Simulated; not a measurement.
**AcS (PtS-type structure)**

Computed with an electronic-structure code (plane waves, PAW, 600 eV cutoff): PBEsol, scalar-relativistic, no spin polarisation, 8×8×4 k-mesh, Gaussian smearing of 0.05 eV. The datasets are the program's generated set soft_2.

```
Ac S
1.0
     4.48311    0.00000    0.00000
     0.00000    4.48311    0.00000
     0.00000    0.00000    7.41594
Ac S
2 2
Direct
  0.00000 0.50000 0.00000
  0.50000 0.00000 0.50000
  0.00000 0.00000 0.25000
  0.00000 0.00000 0.75000
```

The cell came from substitution into a structure type; whether the compound takes it is for experiment to say.

Cell and atoms are those of this level's equilibrium.

The cell has space group P4_2/mmc (read at 0.01 Å). In it the stress is -0.04, -0.04, -0.02, 0.00, 0.00, 0.00 GPa and the largest force component 0.000 eV/Å. Each change below starts from this cell, without further relaxation. Stress is in GPa, positive in compression, in the order xx, yy, zz, yz, xz, xy; energies are counted from the cell above and are free energies with the smearing's entropy, which match forces and stress in a metal.

Question: One atom was moved along a Cartesian axis, and these forces appeared. Which atom, and about how far?
```
atom  Fx (eV/Å)     Fy      Fz
 Ac1      0.000  0.000   0.047
 Ac2      0.000  0.000   0.045
  S3      0.000  0.000   0.051
  S4      0.000  0.000  -0.142
```

Answer: Atom 4 (S) is moved by 0.02 Å along z; the energy changes by 1.4 meV per cell.

Question: What stress follows from an engineering strain of 1 % in yy, atoms carried along?

Answer: -0.14, -0.85, -0.39, 0.00, 0.00, 0.00 GPa; the energy changes by 4.2 meV per cell.
```tsv
atom	Fx (eV/Å)	Fy	Fz
Ac1	0.000	0.000	0.000
Ac2	0.000	0.000	0.000
S3	0.000	0.000	-0.085
S4	0.000	0.000	0.085
```
The change of the stress over the strain gives a clamped-atom stiffness of about 81 GPa for this component, a secant value that lies under the elastic constant in tension and over it in compression, by several per cent for each per cent of strain.
In a harmonic crystal the energy would rise by V(½Cε² − σ₀ε), with σ₀ the stress of the unstrained cell, = 4.1 meV, which matches.

For elements this heavy, spin–orbit coupling would shift levels and gaps; it isn't included here.

Cost: 3 timed runs behind this (PBEsol single point; inputs of 4 atoms) took 14 to 35 s of wall time each, on 4 threads (processor not recorded). Launch command: `dft run input.yaml --threads 4 --pin off --max-ram 4096MiB --backend cpu --events-out ev --progress --plain --runs-dir out`. The program was a development build.
